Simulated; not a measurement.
Data sheet: CoTaS2 (DFT)

CoTaS₂:
```xyz
4
Lattice="3.3053 0.0000 0.0000 -1.6527 2.8625 0.0000 0.0000 0.0000 5.7063" Properties=species:S:1:pos:R:3 pbc="T T T"
S      1.6527     0.9542     4.1062
Ta     0.0000     0.0000     0.0000
S      0.0000     1.9083     1.6001
Co     0.0000     0.0000     2.8532
```

Space group P-3m1 (No. 164); conventional cell a = b = 3.305 Å, c = 5.706 Å, α = β = 90.00°, γ = 120.00°.

Method: PBE+D3(BJ) in a plane-wave PAW code. Structure relaxed to zero pressure with the same functional. Other levels are named where they apply.

Cell and energy:

```json
{
  "volume_per_atom": "13.50 Å³",
  "density": "9.35 g/cm³",
  "Formation energy from the elements (no fitted shifts)": "-746 meV/atom"
}
```

Electronic structure:

```json
{
  "electronic_character": "metallic (no gap)",
  "Density of states at the Fermi level": "0.29 states/eV per atom (mean over ±0.08 eV)",
  "Gap with spin–orbit coupling": "none (metallic)"
}
```

Magnetism:

```json
{
  "magnetic_order": "non-magnetic (starting moments vanished)"
}
```

Mechanics:

```json
{
 "Bulk modulus (Birch–Murnaghan fit)": "192 GPa",
 "Pressure derivative B′": "4.8",
 "Elastic constants (relaxed ions, GPa)": "C11 = 292, C12 = 128, C13 = 138, C14 = -11.6, C33 = 345, C44 = 134",
 "mechanical_stability": "stable (all eigenvalues of C positive)",
 "hill_bulk_and_shear_moduli": "192 and 102 GPa",
 "Young's modulus": "260 GPa",
 "Poisson's ratio": "0.27",
 "debye_temperature_from_the_elastic_constants": "460 K"
}
```

Phonons:

```json
{
  "highest_zone_centre_frequency": "389 cm^-1",
  "zone_centre_stability": "no imaginary mode at Γ"
}
```

Charges:

```json
{
 "bader_charges": "S -1.01, Ta +1.52, Co +0.50 e"
}
```

A made-up cell: these elements were put on the sites of a structure type; neither database checked (COD, Materials Project) lists it. Its standing as an ambient phase is unchecked. The cell was relaxed with PBE+D3(BJ) under the symmetry of its start. The workflow began spin-polarised and lost its moments. As this level gives no gap, shear constants depend on the k-mesh and smearing (Fermi–Dirac, 0.1 eV here). As this level gives no gap, phonon frequencies hold no LO–TO term and depend on the k-mesh and smearing (Fermi–Dirac, 0.1 eV here). The references are the lowest solids computed at this level, not always the standard phases. Spin–orbit coupling is left out wherever it is not named.

Potentials: the later of the program's two PAW sets.
